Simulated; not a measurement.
C in space group P4_32_12 (No. 96; C on 4a, C on 8b) at seven volumes, r²SCAN in a plane-wave PAW code, shape and atoms relaxed at each. One row is withheld.

```tsv
V (Å³/atom)	P (GPa)	gap on the k-mesh (eV)
5.104	46.17	5.51
5.273	28.51	5.47
5.441	?	?
5.609	0.00	5.38
5.777	-11.44	5.25
5.946	-21.33	5.12
6.114	-29.86	5.00
```

Task: Fit the shown pressures and predict the withheld one.

Result: Third-order Birch–Murnaghan: P = (3/2)B₀(x^(7/2) − x^(5/2))[1 + (3/4)(B′ − 4)(x − 1)] with x = (V₀/V)^(2/3). Least squares on the six rows gives V₀ = 5.609 Å³/atom, B₀ = 408.9 GPa, B′ = 3.82. At V = 5.441, x = 1.0205 and P = 13.18 GPa. The run itself gave 13.23 GPa.

Task: Do the same for the gap.

Result: A parabola in y = ln(V/V₀) gives E_g = 5.36 + (-3.0)y + (-15)y² eV; at y = -0.0304 that is 5.43 eV. The run gave 5.43 eV.

The start of the workflow was typed in or built on a structure type; neither database checked (COD, Materials Project) lists it. It is not the phase usual at ambient conditions (space group No. 194, 227). The cell was relaxed with r²SCAN under the symmetry of its start; whether a distortion lowers the energy is not shown.

Potentials: the later of the program's two PAW sets.
